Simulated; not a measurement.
AcS (zincblende structure)

Method: r²SCAN, scalar-relativistic; no spin polarisation; PAW, 600 eV, 10×10×10 k-mesh, Gaussian smearing of 0.05 eV; PAW files: the program's generated set soft_2.

```
CELL_PARAMETERS angstrom
0.00000 3.38690 3.38690
3.38690 0.00000 3.38690
3.38690 3.38690 0.00000
ATOMIC_POSITIONS crystal
Ac 0.00000 0.00000 0.00000
S 0.25000 0.25000 0.25000
```

The structure was built from a prototype; whether the compound forms in it isn't claimed.

The cell above was scaled in volume, its shape and atoms being fixed by the lattice's symmetry. Energies are counted from the cell above.

Cell and atoms are those of this level's equilibrium.

```
V (Å³/atom)  ΔE (meV/atom)  P from the stress (GPa)
     37.298           9.92                     2.11
     38.075           2.39                     1.00
     38.852           0.00                     0.00
     39.629           2.27                    -0.90
     40.406           8.71                    -1.70
     41.571          25.17                    -2.76
```

**Question.** Do the energies and the pressures agree? Compare −ΔE/ΔV between neighbouring points (1 meV/Å³ = 0.1602 GPa) with the mean of their pressures.

**Answer.** 
```tsv
interval (Å³/atom)	−ΔE/ΔV (GPa)	mean P (GPa)
37.30 to 38.07	1.6	1.6
38.07 to 38.85	0.5	0.5
38.85 to 39.63	-0.5	-0.4
39.63 to 40.41	-1.3	-1.3
40.41 to 41.57	-2.3	-2.2
```
They differ by 0.03 GPa at most.

**Question.** What do the two routes give for V0, B0 and B0′?

**Answer.** A third-order Birch–Murnaghan fit of the energies: V0 = 38.85 Å³/atom, B0 = 48 GPa, B0′ = 4.6. A polynomial of P in ln V, with B = −dP/d ln V at P = 0: V0 = 38.85 Å³/atom, B0 = 47 GPa, B0′ = 4.3.

B0·V0 = 47.8 GPa × 38.85 Å³ = 11.58 eV/atom sets the scale: near the minimum ΔE ≈ ½ B0 V0 x², with x = V/V0 − 1, and a pressure of 0.5 GPa squeezes the volume by about 1 %. At the ends of the curve: x = −4.0 % predicts 9.2 meV/atom and the run gives 9.9; x = +7.0 % predicts 28.5 meV/atom and the run gives 25.2. The lopsidedness is anharmonic: atoms resist being pushed together more than being pulled apart.

These numbers lack spin–orbit coupling. The cell is a metal with an odd number of electrons, and spin polarisation wasn't tried.

Time and hardware: 6 of the runs behind this (r2SCAN single point; inputs of 2 atoms) took 12 to 60 s of wall time each (median 16 s), on 2 threads (processor not recorded). The program was a development build.
